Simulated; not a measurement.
TiC (rock salt)

```cif
data_C4Ti4
_chemical_formula_sum 'Ti4 C4'
_space_group_name_H-M_alt 'Fm-3m'
_space_group_IT_number 225
_space_group_name_Hall '-F 4 2 3'
_cell_length_a 4.29324
_cell_length_b 4.29324
_cell_length_c 4.29324
_cell_angle_alpha 90.000
_cell_angle_beta 90.000
_cell_angle_gamma 90.000
loop_
_atom_site_label
_atom_site_type_symbol
_atom_site_symmetry_multiplicity
_atom_site_Wyckoff_symbol
_atom_site_fract_x
_atom_site_fract_y
_atom_site_fract_z
_atom_site_occupancy
Ti1 Ti 4 a 0.00000 0.00000 0.00000 1
C1 C 4 b 0.50000 0.50000 0.50000 1
```
(The calculation used a cell of 2 atoms; values per cell refer to that cell.)

The volume is varied about the relaxed value V₀ at fixed cell shape. Symmetry pins the atoms to their sites.

Method: PBEsol (plane waves to 420 eV, PAW, scalar-relativistic). k mesh 19×19×19 (Γ-centred), Fermi-Dirac smearing 0.05 eV. Energies are smeared free energies. Stress and pressure are positive under compression. The relaxation of TiC began in Pnma and ended in this group. TiC is run without spin polarisation. TiC was relaxed with its symmetry unable to fall. ΔE is measured from the relaxed starting cell.

```csv
V/V₀,P (GPa),ΔE (meV/atom)
0.840,65.8,…
0.872,48.0,170
0.904,33.0,90
0.936,20.2,38
0.968,9.3,9
1.000,0.0,0
1.032,-7.9,8
1.064,-14.6,30
1.096,-20.4,65
1.128,-25.3,…
1.160,-29.4,164
```

Complete the blanks.


- 0.840, ΔE (meV/atom): 282
- 1.128, ΔE (meV/atom): 110

(Under strain, the slope of the energy per volume gives the stress and its curvature an elastic modulus.)
